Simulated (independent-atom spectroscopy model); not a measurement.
Angle-resolved photoemission from 4.1 nm Cr on MgO

Calculated: angle-resolved photoelectron peak ratio of a uniform film on a substrate, with effective attenuation lengths from TPP-2M inelastic mean free paths (nominal band gaps) corrected for elastic scattering by the single-scattering albedo, Dirac-Hartree-Slater cross sections, magic-angle geometry in the dipole approximation. Angles are from the surface normal. Film Cr (6.58 g/cm³) on MgO (3.58 g/cm³), photon energy 5414.7 eV, peaks Cr 2s (film) and Mg 1s (substrate).

Attenuation lengths: 5.62 nm for the film peak in the film, 4.97 nm for the substrate peak in the film and 7.19 nm in the substrate.

The ratio is R = R∞·[1 − exp(−d/(L_f cos θ))]/exp(−d/(L_s cos θ)), with L_f and L_s the first two lengths and R∞ = 0.8269 the ratio of the bulk signals, which holds the third.

```tsv
emission angle (°)	film/substrate ratio
0	0.976
10	0.999
20	1.07
30	1.22
40	1.49
45	1.71
50	2.02
55	2.50
```
